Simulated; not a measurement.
Clean, relaxed (100) surface of Ti, space group Im-3m (No. 229) (top face towards +c; atoms held fixed, by place in the list: 1, 2):

```yaml
crystal:
  lattice:
    - [3.25179, 0.00000, 0.00000]
    - [0.00000, 3.25179, 0.00000]
    - [0.00000, 0.00000, 23.50358]
  atoms:
    - { symbol: Ti, position: [0.50000, 0.50000, 0.36165] }
    - { symbol: Ti, position: [0.00000, 0.00000, 0.43082] }
    - { symbol: Ti, position: [0.50000, 0.50000, 0.49330] }
    - { symbol: Ti, position: [0.00000, 0.00000, 0.55541] }
    - { symbol: Ti, position: [0.50000, 0.50000, 0.62087] }
```

Computed with DFT r2SCAN, scalar-relativistic, plane waves, PAW. Cutoff 500 eV; k points 9×9×1 on the computed 5-atom cell (Γ-centred); Gaussian smearing, width 0.10 eV; no spin polarisation. The cell repeats along c with a dipole correction in the vacuum.

Ge (atom) is put at the top (Ti) at (0.50, 0.50) site, one adsorbate per 10.6 Å², and relaxed. E_ads counts from the clean slab and the free adsorbate (spin-polarised where it has unpaired electrons); negative means bound. Heights count from the highest slab atom after relaxation. Bonded neighbours lie within 1.25 times the sum of covalent radii (1.35 for H) and, on that scale, within 12 % of the closest. With the adsorbate the cell is lengthened along c to keep the vacuum.

Problem. How strongly does it bind, and where does its anchoring atom end?

Solution. -3.10 eV; at (0.50, 0.50), 1 bonded neighbour (Ti).

Problem. How high does its anchoring atom sit over the highest slab atom, and what is the shortest contact with the surface?

Solution. 2.63 Å; Ge–Ti 2.63 Å.

Problem. The clean face has a work function of 3.24 eV. How does the adsorbate change it?

Solution. By +1.92 eV.

Each end is the local minimum or symmetric point that its start leads to. This isn't the usual crystal structure of Ti. The slab is only 6.5 Å thick, so the energies aren't converged with thickness.

The adsorbed runs have no spin polarisation, so weakly bound open-shell ends lie too high.

Wall times, where recorded: r2SCAN cell relaxation, 20 s on 2 threads of Intel Xeon Platinum 8259CL (Skylake/Cascade Lake); r2SCAN relaxation (4 runs, 5 to 6 atoms), 86 s to 2.5 min each on 2 threads of Intel Xeon Platinum 8375C (Ice Lake); r2SCAN single point, 24 min on 8 threads (processor not recorded). Launch command of the longest: `dft run input.yaml --threads 8 --pin off --max-ram 22528MiB --backend cpu --events-out ev --progress --plain --runs-dir out`. The times give a sense of scale, and aren't a controlled comparison. Some hosts were shared, and the program was a development build.
